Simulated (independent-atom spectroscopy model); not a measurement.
Simulated for a thin specimen: atoms × partial cross section (first Born approximation, Dirac-Hartree-Slater continuum), single scattering, no white lines or giant resonances. The tabulated P 2p energy lies about 5 eV above that of elemental phosphorus, near the values of phosphates. Listed are K, p, d and f edges from 35 to 3200 eV; where a pair is split by more than 0.35 of the window only the lower edge is given, and overlap of windows is ignored. Conditions: 300 keV beam, collection semi-angle 20 mrad, window 50 eV.

Question: Every element of the compound shows at least one peak. Which elements are present, and in what ratio?

| edge (eV) | relative intensity |
| --- | --- |
| 135 | 100.0 |
| 295 | 34.3 |
| 532 | 7.4 |
| 2146 | 0.092 |

In this model the signal per atom, relative to the largest, is 1.00 for the peak at 135, 0.343 for the peak at 295, 0.0247 for the peak at 532.

Answer: KPO₃. Assignments: 135 P L2,3, 295 K L2,3, 532 O K, 2146 P K. Intensity over signal per atom gives P 100.0/1.00 ≈ 100, K 34.3/0.343 ≈ 100, O 7.4/0.0247 ≈ 300, in the ratio 1 : 1 : 3.
